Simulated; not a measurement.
**Energy ranking of YbHBr₂ structures**

Computed with an electronic-structure code, DFT PBE, scalar-relativistic, plane waves, PAW. All cells share a 420 eV cutoff and Γ-centred k meshes spaced at most about 0.3 Å⁻¹ (about 0.25 or finer for metals, 2π included). Spin is collinear in cells that carry moments; the others ran without spin or lost their moments.

Energies over the elements count from the elements' standard structures at the same level (H₂ as a molecule), with no fitted energy shifts. The references include crystalline Br.

Temperature and zero-point effects are left out. Larger cells and other orderings weren't all tried, so the list isn't exhaustive. No dispersion correction is applied, so the spacing and binding between layers, chains or molecules are poorly described (Cmcm at 29.1 Å³/atom, Amm2), and this can change margins and order among such cells. In such compounds of Yb a zero gap at this level may well be an artefact, since no Hubbard U is applied. The reference form of Br is held partly by dispersion forces, which this level lacks. With hydrogen, zero-point motion can shift formation energies by some tens of meV/atom. The magnetic state reached may not be the lowest.

Invented guesses were relaxed alike, and ends that match in structure, energy and magnetic state were merged. ΔE counts from the first row. Coordination counts Br or H atoms around Yb (for each partner element, those within 1.25 times its shortest distance or 1.15 times the sum of covalent radii, where it is the nearest in units of that sum or under 1.3).

```
#                           reached from  type and space group  atoms  Å³/atom  coordination  ΔE (meV/atom)  gap on mesh (eV)           moments
1                    SmAl2Ni type (Cmcm)         Cmcm (No. 63)      8     29.1          Yb 8              0              0.00  parallel, 0.6 μB
2                    SmAl2Ni type (Cmcm)         Cmcm (No. 63)      8     29.1          Yb 8             20              0.00              none
3                     TaB2Mo type (Amm2)         Amm2 (No. 38)      4     25.9          Yb 8             60              0.00  parallel, 0.5 μB
4  LiMnO2 type (P1), changed on relaxing            Pm (No. 6)      4     28.0          Yb 7             71              0.00  parallel, 0.6 μB
5                      InHO2 type (Pnnm)         Pnnm (No. 58)      8     22.2          Yb 8            100              0.00  parallel, 0.3 μB
```

The lowest: Space group Cmcm (No. 63), orthorhombic, a = 3.787 Å, b = 15.867 Å, c = 7.745 Å. Around Yb lie 2 H at 2.13 Å and 6 Br at 2.92–2.94 Å; H has 2 Yb at 2.13 Å and 6 Br at 2.94–3.01 Å; Br is surrounded by 3 Yb at 2.92–2.94 Å and 3 H at 2.94–3.01 Å. Its energy over the elements is −1.11 eV/atom. Whether it is stable depends on the other phases of the system, which aren't compared here. An observed structure of this formula, if there is one, may be missing.

```cif
data_structure
_symmetry_space_group_name_H-M 'Cmcm'
_symmetry_Int_Tables_number 63
_cell_length_a 3.7866
_cell_length_b 15.8667
_cell_length_c 7.7449
_cell_angle_alpha 90.000
_cell_angle_beta 90.000
_cell_angle_gamma 90.000
_cell_volume 465.32
loop_
_atom_site_label
_atom_site_type_symbol
_atom_site_symmetry_multiplicity
_atom_site_Wyckoff_symbol
_atom_site_fract_x
_atom_site_fract_y
_atom_site_fract_z
_atom_site_occupancy
Yb1 Yb 4 c 0.50000 0.77247 0.75000 1
H1 H 4 c 0.00000 0.71140 0.75000 1
Br1 Br 8 f 0.50000 0.64244 0.48329 1
```

The second: Space group Cmcm (No. 63), orthorhombic, a = 3.772 Å, b = 15.841 Å, c = 7.782 Å. Yb has 2 H at 2.15 Å and 6 Br at 2.93 Å; H is surrounded by 2 Yb at 2.15 Å and 6 Br at 2.97–3.00 Å; Br is surrounded by 3 Yb at 2.93 Å and 3 H at 2.97–3.00 Å. Counting Br or H atoms around Yb, the first and the second both have Yb 8. The first is the arrangement of the second with parallel moments up to 0.6 μB. Cells relaxed within their symmetry can be saddle points.

Space group Cmcm (No. 63). a = 3.772 Å, b = 15.841 Å, c = 7.782 Å, α = 90.00°, β = 90.00°, γ = 90.00°
```json
{"atom": "Yb", "site": "4c", "symmetry": "m2m", "x": "0.5000", "y": "0.7731", "z": "0.7500"}
{"atom": "H", "site": "4c", "symmetry": "m2m", "x": "0.0000", "y": "0.7080", "z": "0.7500"}
{"atom": "Br", "site": "8f", "symmetry": "m..", "x": "0.5000", "y": "0.6432", "z": "0.4817"}
```

Some structure types and database cells were kept out of the candidates from the start, so a known form may be missing.
